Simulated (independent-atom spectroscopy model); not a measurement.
ErTiSi: ion backscattering

Material: ErTiSi, density 6.707 g/cm³ (from a DFT-relaxed cell). Calculated for a thin film: kinematic factor at the mean atomic weight, Rutherford cross section in the laboratory frame with L'Ecuyer screening, area = atoms × cross section. Energy loss, isotope splitting and nuclear resonances are left out, resolution is ideal, and atoms about as light as the ion give no peak.

Conditions: 0.3 MeV ¹H ions, scattering angle 165°.

| energy (keV) | assignment | relative intensity | kinematic factor | cross section (b/sr) |
| --- | --- | --- | --- | --- |
| 260.5 | Si | 4.4 | 0.8684 | 2.90 |
| 276.2 | Ti | 10.8 | 0.9206 | 7.13 |
| 293.0 | Er | 100.0 | 0.9766 | 65.8 |
